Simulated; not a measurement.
Zn2SeS in space group R3m (No. 160; Zn on 3a, Zn on 3a, Se on 3a, S on 3a) at seven volumes, the unnamed program at the PBEsol level (PAW), shape and atoms relaxed at each. One row is withheld.

```csv
V (Å³/atom),P (GPa),gap on the k-mesh (eV)
18.878,8.29,1.78
19.500,5.06,1.66
20.122,2.33,1.54
20.745,0.00,1.42
21.367,-1.97,1.31
21.989,-3.64,1.21
22.612,?,?
```

Problem. Fit the shown pressures and predict the withheld one.

Solution. P = (3/2)B₀(x^(7/2) − x^(5/2))[1 + (3/4)(B′ − 4)(x − 1)] with x = (V₀/V)^(2/3). Least squares on the six rows gives V₀ = 20.746 Å³/atom, B₀ = 71.2 GPa, B′ = 4.45. At V = 22.612, x = 0.9442 and P = -5.07 GPa. The run itself gave -5.06 GPa.

Problem. Do the same for the gap.

Solution. A parabola in y = ln(V/V₀) gives E_g = 1.42 + (-3.7)y + (1)y² eV; at y = 0.0861 that is 1.11 eV. The run gave 1.11 eV.

The workflow started from a Materials Project entry (that database holds measured and hypothetical structures alike); the Crystallography Open Database copy checked does not list it. Its standing as an ambient phase is unchecked. Symmetry was held in the PBEsol relaxation; of distortions, only those at the zone centre were tested. Scalar-relativistic: spin–orbit coupling is off unless named, which matters more the heavier the elements.

Potentials: the later of the program's two PAW sets.
